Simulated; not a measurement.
# Stability test of a IrOs3 cell

These are results of DFT PBE, scalar-relativistic, plane waves, PAW, not measurements. Cutoff 420 eV; k points 12×12×12 on the computed 4-atom cell (Γ-centred); Gaussian smearing, width 0.10 eV; no spin polarisation.

The cell below (4 atoms, Pm-3m (No. 221)) is relaxed within its symmetry. It is a trial structure, and others of IrOs3 can lie lower.

```xyz
4
Lattice="3.8569 0.0000 0.0000 0.0000 3.8569 0.0000 0.0000 0.0000 3.8569" Properties=species:S:1:pos:R:3 pbc="T T T"
Os    0.0000    1.9285    1.9285
Os    1.9285    0.0000    1.9285
Os    1.9285    1.9285    0.0000
Ir    0.0000    0.0000    0.0000
```

For the test a repeat of it with 8 atoms was strained at random by about 1.5 %, the atoms were moved at random (σ = 0.15 Å), and all was relaxed without symmetry on a coarse k mesh with 0.1 eV smearing.

For metals, differences of a few meV/atom aren't resolved. Spin–orbit coupling is left out.

Question: What happens?

Answer: It returns to Pm-3m (No. 221), within 1 meV/atom of the start's energy. So it is a local minimum, stable against the distortions that fit this cell and this draw; softer or longer ones aren't excluded.

Cost: 3 runs of about 16 core-minutes in all, on Arm Neoverse N1 (shared hosts).